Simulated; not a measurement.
**Structure search for KMgH3**

Level of theory: DFT PBE, scalar-relativistic, plane waves, PAW. Settings: cutoff 420 eV, Γ-centred meshes spaced at most about 0.3 Å⁻¹ (2π included), Gaussian smearing. No spin polarisation.

Energies over the elements count from the elements' standard structures at the same level (H₂ as a molecule), with no fitted energy shifts.

All energies are static (0 K, no zero-point motion). Only the structures computed here compete, so a lower one can exist. No dispersion correction is applied, so the spacing and binding between layers, chains or molecules are poorly described (I4mm), and this can change margins and order among such cells. Kohn–Sham gaps at this level usually fall short of measured ones. With hydrogen, zero-point motion can shift formation energies by some tens of meV/atom.

Invented guesses and database cells were relaxed alike, and ends that match in structure were merged. ΔE counts from the first row. Coordination counts H atoms around K and Mg (those within 1.25 times the shortest such distance or 1.15 times the sum of covalent radii, 1.27 where that leaves under three; a plus sign parts nearer from farther groups). The ends were matched against large subsets of the Crystallography Open Database and the Materials Project, so a missing match doesn't prove that a structure is unreported.

```csv
#,reached from,type and space group,atoms,Å³/atom,coordination,ΔE (meV/atom),gap on mesh (eV),in databases,checks
1,a cell as deposited in COD,"cubic perovskite, Pm-3m (No. 221)",5,13.0,"K 12, Mg 6",0,2.45,COD,no imaginary mode on a 2×2×2 q mesh
2,ilmenite type (R-3),R-3 (No. 148),10,15.0,"K 3+3, Mg 6",65,3.35,no match,-
3,CeGa3Cu type (I4mm),I4mm (No. 107),5,19.0,"K 8, Mg 5",133,2.56,no match,-
```

The lowest: Space group Pm-3m (No. 221), cubic, a = 4.025 Å. K is surrounded by 12 H at 2.85 Å and 8 Mg at 3.49 Å; Mg is surrounded by 6 H at 2.01 Å and 8 K at 3.49 Å; around H lie 2 Mg at 2.01 Å, 4 K at 2.85 Å and 8 H at 2.85 Å. Its energy over the elements is −0.260 eV/atom. It is a structure that the Crystallography Open Database (COD) lists.

```cif
data_structure
_symmetry_space_group_name_H-M 'Pm-3m'
_symmetry_Int_Tables_number 221
_cell_length_a 4.0250
_cell_length_b 4.0250
_cell_length_c 4.0250
_cell_angle_alpha 90.000
_cell_angle_beta 90.000
_cell_angle_gamma 90.000
_cell_volume 65.21
loop_
_atom_site_label
_atom_site_type_symbol
_atom_site_symmetry_multiplicity
_atom_site_Wyckoff_symbol
_atom_site_fract_x
_atom_site_fract_y
_atom_site_fract_z
_atom_site_occupancy
K1 K 1 a 0.00000 0.00000 0.00000 1
Mg1 Mg 1 b 0.50000 0.50000 0.50000 1
H1 H 3 c 0.00000 0.50000 0.50000 1
```

The second: Space group R-3 (No. 148), trigonal, a = 5.485 Å, c = 17.291 Å. Around K lie 3 H at 2.51 Å, 3 H at 2.87 Å, 3 K at 3.40 Å, 3 H at 3.43 Å and 1 Mg at 3.58 Å; around Mg lie 6 H at 2.00–2.03 Å, 3 Mg at 3.17 Å and 1 K at 3.58 Å; H has 2 Mg at 2.00–2.03 Å, 1 H at 2.48 Å, 1 K at 2.51 Å, 4 H at 2.81–2.94 Å and 1 K at 2.87 Å. Counting H atoms around K and Mg, the first has K 12, Mg 6 and the second has K 3+3, Mg 6. Shaken at random and relaxed again, row 1 came back. Cells without such a test can be saddle points. Some candidate types were left out of the draw beforehand, so a known form may be missing.
